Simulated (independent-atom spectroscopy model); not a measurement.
Calculated for a thin film: kinematic factor at the mean atomic weight, Rutherford cross section in the laboratory frame with L'Ecuyer screening, area = atoms × cross section. Energy loss, isotope splitting and nuclear resonances are left out, resolution is ideal, and atoms about as light as the ion give no peak. Conditions: 2 MeV ⁴He ions, scattering angle 170°.

Task: Which composition gives this spectrum?

```csv
energy (keV),relative intensity
1607,26.7
1709,50.5
1799,100.0
```

In this model the signal per atom, relative to the largest, is 0.267 for the peak at 1607, 0.505 for the peak at 1709, 1.00 for the peak at 1799.

A. Sm₃Ge₄Ru₂
B. SmGeRu
C. Sm₂GeRu₃
D. Sm₂Ge₂Ru

Result: B. Assignments: 1607 Ge, 1709 Ru, 1799 Sm. Intensity over signal per atom gives Ge 26.7/0.267 ≈ 100, Ru 50.5/0.505 ≈ 100, Sm 100.0/1.00 ≈ 100, in the ratio 1 : 1 : 1.
